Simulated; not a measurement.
Al2HgSe4:
```
Al2HgSe4
1.0
   -2.90468     2.90468     5.41126
    2.90468    -2.90468     5.41126
    2.90468     2.90468    -5.41126
Al Hg Se
2 1 4
Cartesian
  2.90468   0.00000   2.70563
  0.00000   0.00000   5.41126
  0.00000   0.00000   0.00000
  4.22819   1.56423  -1.49008
  1.56423   1.58117   1.49008
 -1.32351   1.34045   3.92118
  1.34045   1.32351   6.90134
```

Relaxed with r²SCAN. Special points in fractions of this cell's reciprocal vectors: Γ (0.000, 0.000, 0.000); X (0.000, 0.000, 0.500); P (0.250, 0.250, 0.250); N (0.000, 0.500, 0.000); M (0.500, 0.500, -0.500); S (0.322, 0.678, -0.322); S0 (-0.322, 0.322, 0.322); R (-0.144, 0.144, 0.500); G (0.500, 0.500, -0.144).

**Question.** List the band energies nearest the valence-band maximum at these points for r²SCAN in a plane-wave PAW code.

**Answer.** In eV from the valence-band maximum; about four levels below and three above (degenerate sets whole), none deeper than 8.9 eV; points with the same levels are listed once.

| k | below | above |
|---|---|---|
| Γ | -1.32 -1.32 -0.10 0.00 0.00 | 1.94 3.65 4.16 |
| X | -0.52 -0.50 -0.24 -0.10 | 2.36 4.12 4.70 |
| P | -0.55 -0.53 -0.44 -0.27 | 2.63 4.32 4.51 |
| N | -1.15 -0.88 -0.57 -0.16 | 3.73 4.82 4.95 |
| M | -1.07 -1.07 -1.03 -0.50 -0.50 | 2.68 3.70 3.70 |
| S | -1.25 -1.12 -0.37 -0.10 | 3.52 4.12 4.55 |
| R | -0.62 -0.54 -0.46 -0.16 | 2.73 4.33 4.88 |

Space group I-4. The first step of the workflow began from a Materials Project structure, measured or hypothetical; the Crystallography Open Database files this formula in space group No. 82, but the cells were not matched. Its standing as an ambient phase is unchecked. The r²SCAN relaxation kept the symmetry of its start; whether a distortion lowers the energy is not shown. Scalar-relativistic: spin–orbit coupling is off unless named, which matters more the heavier the elements.

Potentials: the later of the program's two PAW sets.
